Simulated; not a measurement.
HgI2:
```cif
data_Hg2I4
_chemical_formula_sum 'Hg2 I4'
_space_group_name_H-M_alt 'P42/nmc :1'
_space_group_IT_number 137
_space_group_name_Hall 'P 4n 2n -1n'
_cell_length_a 4.51276
_cell_length_b 4.51276
_cell_length_c 14.03198
_cell_angle_alpha 90.000
_cell_angle_beta 90.000
_cell_angle_gamma 90.000
loop_
_space_group_symop_operation_xyz
  'x, y, z'
  '-y+1/2, x+1/2, z+1/2'
  '-x, -y, z'
  'y+1/2, -x+1/2, z+1/2'
  'x+1/2, -y+1/2, -z+1/2'
  '-y, -x, -z'
  '-x+1/2, y+1/2, -z+1/2'
  'y, x, -z'
  '-x+1/2, -y+1/2, -z+1/2'
  'y, -x, -z'
  'x+1/2, y+1/2, -z+1/2'
  '-y, x, -z'
  '-x, y, z'
  'y+1/2, x+1/2, z+1/2'
  'x, -y, z'
  '-y+1/2, -x+1/2, z+1/2'
loop_
_atom_site_label
_atom_site_type_symbol
_atom_site_symmetry_multiplicity
_atom_site_Wyckoff_symbol
_atom_site_fract_x
_atom_site_fract_y
_atom_site_fract_z
_atom_site_occupancy
Hg1 Hg 2 b 0.00000 0.00000 0.50000 1
I1 I 4 d 0.50000 0.00000 0.12563 1
```

Relaxed with the unnamed program at the PBE level (PAW). Indices refer to the conventional cell of P4_2/nmc, a = 4.513 Å, b = 4.513 Å, c = 14.032 Å, α = 90.00°, β = 90.00°, γ = 90.00°.

Question: Simulate the powder diffraction pattern (Cu Kα, λ = 1.54184 Å; lines above 1 %) up to 2θ = 90°.

Answer: Simulated powder pattern, Cu Kα, λ = 1.54184 Å (kinematic, ideal powder, no thermal factors, no anomalous dispersion; the 30 strongest lines at most, above 1 %, up to 2θ = 90°):

| 2θ (°) | d (Å) | I/Imax (%) | hkl |
|---|---|---|---|
| 12.62 | 7.016 | 60 | (002) |
| 20.68 | 4.296 | 82 | (101) |
| 23.44 | 3.795 | 100 | (102) |
| 27.46 | 3.248 | 42 | (103) |
| 30.78 | 2.905 | 32 | (112) |
| 37.75 | 2.383 | 18 | (105) |
| 38.12 | 2.361 | 90 | (114) |
| 39.96 | 2.256 | 40 | (200) |
| 42.06 | 2.148 | 13 | (202) |
| 43.59 | 2.076 | 19 | (106) |
| 45.40 | 1.998 | 22 | (211) |
| 46.84 | 1.940 | 30 | (212) |
| 48.25 | 1.886 | 8.8 | (116) |
| 49.17 | 1.853 | 18 | (213) |
| 49.77 | 1.832 | 8.5 | (107) |
| 52.15 | 1.754 | 9.1 | (008) |
| 56.13 | 1.638 | 12 | (215) |
| 56.69 | 1.624 | 6.1 | (206) |
| 57.79 | 1.596 | 13 | (220) |
| 60.60 | 1.528 | 14 | (216) |
| 63.22 | 1.471 | 6.2 | (302) |
| 65.65 | 1.422 | 7.5 | (217) |
| 66.91 | 1.398 | 7.3 | (312) |
| 67.66 | 1.385 | 17 | (208) |
| 71.35 | 1.322 | 29 | (314) |
| 77.46 | 1.232 | 6.9 | (322) |
| 81.56 | 1.180 | 10 | (228) |
| 84.00 | 1.152 | 5.7 | (2 1 10) |
| 88.63 | 1.104 | 5.1 | (326) |
| 89.20 | 1.098 | 8.5 | (1 1 12) |

The workflow started from an entry of the Crystallography Open Database (COD), which files this formula under 4 space groups. Whether it is the stable phase at ambient conditions was not checked. Symmetry was held in the PBE relaxation; whether a distortion lowers the energy is not shown. The volume lies over 15 % above that of the usual cell of this phase: another minimum, or an error of the functional. A crystal of weakly bound layers computed without a dispersion correction: the cell and the soft elastic constants depend strongly on that. Scalar-relativistic: spin–orbit coupling is off unless named, which matters more the heavier the elements.

Potentials: the later of the program's two PAW sets.
